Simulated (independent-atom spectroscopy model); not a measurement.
Electron backscattering and penetration of Li₇Co₂O₆

Material: Li₇Co₂O₆, density 2.981 g/cm³ (from a DFT-relaxed cell). Monte Carlo simulation with 6000 electron tracks, free-atom Dirac elastic cross sections and the Joy-Luo stopping power; no straggling, secondaries or channelling.

Beam tilt 70° from the normal.

```
beam (keV)  backscatter coefficient  mean exit energy / beam energy  depth holding 99 % of tracks (nm)  median deposition depth (nm)  radius holding 90 % of exits (nm)
         3                     0.46                            0.72                                100                            23                                 79
        20                     0.48                            0.76                               2500                           630                               1900
        25                     0.49                            0.77                               3800                           920                               2700
```

Run: 0.69 s of CPU time on 1 thread of Intel(R) Xeon(R) Processor @ 2.60GHz (shared host), peak memory 0.87 GiB.
